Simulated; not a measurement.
La$_{2}$O$_{3}$ (La2O3 or Ni2Al3 type, space group No. 164) at seven volumes, PBE (plane waves, PAW), shape and atoms relaxed at each. One row is withheld.

```csv
V (Å³/atom),P (GPa),gap on the k-mesh (eV)
15.143,12.18,3.93
15.642,7.55,3.91
16.141,3.54,3.88
16.640,0.01,3.86
17.139,?,?
17.639,-5.66,3.80
18.138,-7.93,3.73
```

Question: Fit the shown pressures and predict the withheld one.

Answer: P = (3/2)B₀(x^(7/2) − x^(5/2))[1 + (3/4)(B′ − 4)(x − 1)] with x = (V₀/V)^(2/3). Least squares on the six rows gives V₀ = 16.644 Å³/atom, B₀ = 108 GPa, B′ = 3.69. At V = 17.139, x = 0.9807 and P = -3.00 GPa. The run itself gave -3.05 GPa.

Question: Do the same for the gap.

Answer: A parabola in y = ln(V/V₀) gives E_g = 3.86 + (-1.1)y + (-4)y² eV; at y = 0.0293 that is 3.82 eV. The run gave 3.84 eV.

Space group P-3m1 (La2O3 or Ni2Al3 type). The cell was relaxed with PBE under the symmetry of its start; phonons on a q-mesh show no instability. Spin–orbit coupling is left out wherever it is not named.

Potentials: the later of the program's two PAW sets.
